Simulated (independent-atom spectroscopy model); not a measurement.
X-ray reflectivity of GaAs / Al / WO₃ / TiN / SrTiO₃

Simulated: specular X-ray reflectivity by Parratt recursion with Névot-Croce roughness and Henke factors; no beam divergence or background; θ is the grazing angle of incidence, not 2θ. Photon energy 8047.8 eV; layers from the top.

| layer | density (g/cm³) | thickness (nm) | roughness of its top (nm) |
| --- | --- | --- | --- |
| GaAs | 4.67 | 44.6 | 0.6 |
| Al | 2.35 | 1.83 | 0.58 |
| WO₃ | 6.71 | 8.65 | 0.3 |
| TiN | 5.05 | 3.14 | 0.47 |
| SrTiO₃ | 5.12 | substrate | 0.84 |

(θ (°), log₁₀ R): (0.070, -0.01), (0.090, -0.01), (0.110, -0.01), (0.130, -0.01), (0.150, -0.02), (0.170, -0.02), (0.190, -0.02), (0.210, -0.03), (0.230, -0.03), (0.250, -0.04), (0.270, -0.07), (0.290, -0.20), (0.310, -0.35), (0.330, -1.35), (0.350, -0.70), (0.370, -1.93), (0.390, -1.14), (0.410, -1.09), (0.430, -2.26), (0.450, -1.66), (0.470, -1.36), (0.490, -1.81), (0.510, -3.30), (0.530, -1.88), (0.550, -1.78), (0.570, -2.22), (0.590, -3.49), (0.610, -2.36), (0.630, -2.10), (0.650, -2.29), (0.670, -3.23), (0.690, -2.98), (0.710, -2.34), (0.730, -2.32), (0.750, -2.85), (0.770, -3.98), (0.790, -2.63), (0.810, -2.43), (0.830, -2.71), (0.850, -3.94), (0.870, -3.09), (0.890, -2.65), (0.910, -2.73), (0.930, -3.36), (0.950, -3.97), (0.970, -3.03), (0.990, -2.88), (1.010, -3.16), (1.030, -4.25), (1.050, -3.73)

The reflectivity stays below one half from 0.31° on. Away from its ends the grid shows 10 minima deeper than 0.02 in log₁₀ R, and log₁₀ R is -3.7 at 1.05°. Above the critical angle this step would barely resolve the fastest fringes.
